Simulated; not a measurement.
Al3Pt2:
Space group P-3m1 (No. 164); a = b = 4.176 Å, c = 5.144 Å, α = β = 90.00°, γ = 120.00°

```
atom  site  symmetry       x       y       z
----  ----  --------  ------  ------  ------
Al      1a      -3m.  0.0000  0.0000  0.0000
Al      2d       3m.  0.6667  0.3333  0.3534
Pt      2d       3m.  0.3333  0.6667  0.1647
```

Relaxed with LDA.

**Question.** Decompose the optical modes at the zone centre into irreducible representations, and say which are infrared and Raman allowed.

**Answer.** Point group -3m: Γ_opt = 2A1g + 2A2u + 2Eg + 2Eu. Infrared: A2u, Eu. Raman: A1g, Eg.

**Question.** Assign frequencies (DFPT, plane-wave PAW LDA).

**Answer.** Eg 112, A1g 142, A2u 180, Eu 207, Eg 271, A2u 328, Eu 340, A1g 361 cm⁻¹.

The first step of the workflow began from a Materials Project structure, measured or hypothetical; the Crystallography Open Database copy checked does not list it. Its standing as an ambient phase is unchecked. Symmetry was held in the LDA relaxation; its stability against distortions is not shown here. No spin polarisation was allowed. As this level gives no gap, phonon frequencies hold no LO–TO term and depend on the k-mesh and smearing (Fermi–Dirac, 0.1 eV here). Axis ratios of metals converge slowly with the k-mesh, so a and c are less sure than the volume. Spin–orbit coupling is left out wherever it is not named.

Potentials: the later of the program's two PAW sets.
